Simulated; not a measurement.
AgI (wurtzite, space group No. 186) at seven volumes, plane-wave PAW LDA, shape and atoms free to relax within loose thresholds (0.01 eV/Å, 0.05 GPa). The six cells shown kept the proportions and fractional coordinates of the zero-pressure cell. One row is withheld.

```
V (Å³/atom)  P (GPa)  gap on the k-mesh (eV)
-----------  -------  ----------------------
29.095             ?                       ?
30.054          3.00                    1.11
31.013          1.36                    1.10
31.972          0.00                    1.09
32.931         -1.13                    1.09
33.891         -2.06                    1.08
34.850         -2.83                    1.08
```

Fit the shown pressures and predict the withheld one.

P = (3/2)B₀(x^(7/2) − x^(5/2))[1 + (3/4)(B′ − 4)(x − 1)] with x = (V₀/V)^(2/3). Least squares on the six rows gives V₀ = 31.971 Å³/atom, B₀ = 41.2 GPa, B′ = 5.28. At V = 29.095, x = 1.0649 and P = 4.98 GPa. The run itself gave 4.95 GPa.

Do the same for the gap.

A parabola in y = ln(V/V₀) gives E_g = 1.09 + (-0.2)y + (1)y² eV; at y = -0.0943 that is 1.12 eV. The run gave 1.10 eV. Only at this volume did the cell change shape, with a going from 4.346 to 4.323 Å and c from 7.115 to 7.190 Å, and the atoms shifted too. Both fits rest on uniformly scaled cells and leave this out.

Space group P6_3mc (wurtzite). The LDA relaxation kept the symmetry of its start; phonons on a q-mesh show no instability. No spin polarisation was allowed. Spin–orbit coupling is left out wherever it is not named.

Potentials: the later of the program's two PAW sets.
